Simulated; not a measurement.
**BiO2**

Level of theory: DFT, PBE with spin–orbit coupling, two-component spinors; plane waves to 420 eV with PAW datasets, Γ-centred 6×6×8 mesh, 0.05 eV Gaussian smearing. The datasets are the program's generated set soft_2.

```
Bi O
1.0
     5.18009    0.00000    0.00000
     0.00000    5.18009    0.00000
     0.00000    0.00000    3.55899
Bi O
2 4
Cartesian
  2.5900 2.5900 0.0000
  0.0000 0.0000 1.7795
  3.5917 1.5884 1.7795
  4.1784 4.1784 0.0000
  1.0016 1.0016 0.0000
  1.5884 3.5917 1.7795
```

The chain of runs began from a structure of the Materials Project database, expanded in volume; all values here are this work's own. Such entries can be computed or ordered models and not known phases.

The run above is the reference. The same cell was run again with other input settings; several of them aren't fit for production, so the rows show the settings' effect and aren't properties of the material.

```tsv
keys changed	outcome	ΔE (meV/atom)	P (GPa)	gap on the mesh (eV)	cell moment (μB)	largest force component (eV/Å)	SCF iterations	rough core-seconds	new warnings
none (reference)	converged	0.0	0.0	metal	0.00 (no moment typed)	0.001	–	–	–
scf.occupations.width: 0.05 → 0.005; scf.convergence.dr2_threshold: 1e-06; scf.mixing.preconditioner: "ldos"	converged	0.0	0.0	metal	0.00 (no moment typed)	0.004	8	70	force scf threshold loose; stress scf threshold loose
hamiltonian.xc: "pbe" → "r2scan"	converged	–	-4.6	metal	0.00 (no moment typed)	0.021	9	80	cutoff below recommended
scf.mixing.algorithm: "msr1"; scf.mixing.beta: 0.9; scf.mixing.ndim: 4; hamiltonian.dispersion: "d3bj"	converged	–	-2.3	metal	0.00 (no moment typed)	0.003	10	80	–
scf.n_extra_bands: 8; basis.ecutwfc: 420 → "300 eV"	converged	320.7	-0.1	metal	0.00 (no moment typed)	0.006	9	40	cutoff below recommended
basis.xc_grid: 1	converged	0.0	0.0	metal	0.00 (no moment typed)	0.001	9	70	–
basis.xc_grid: 2	converged	0.0	0.0	metal	0.00 (no moment typed)	0.001	9	40	–
```

These changes also left energy (to 0.1 meV/atom), pressure, gap, moment and forces as in the reference: scf.algorithm: "density_mixing".

ΔE is the energy with the smearing extrapolated to zero. It is left out where the change alters the Hamiltonian or the spin treatment. The varied runs start from atomic densities (corrected by the program's trained start where that serves), with the default search for lower states unless a row changes it.

Task: What happens with these changes: hamiltonian.xc: "pbe" → "revpbe"?

Result: outcome converged, P (GPa) 2.3, gap on the mesh (eV) metal, cell moment (μB) 0.00 (no moment typed), largest force component (eV/Å) 0.010, SCF iterations 9, rough core-seconds 70.

Changing scf.algorithm only steers the path to self-consistency, so the energy stays within 0.5 meV/atom.

The pair part of a dispersion correction pulls inward (a three-body part mostly pushes out), and in metals and ionic crystals with large ions it often overbinds.

1 further run (cut off, refused for memory, with changed atoms or starts, or in doubt) is left out.

Of the reference: Compounds of this kind are often insulators, so the metal found may come from the functional, which lacks a U or exact exchange, or from the structure.

Hardware used for the timed runs behind this: 4 threads of Arm Neoverse V2. The hosts were shared, and the program was a development build.
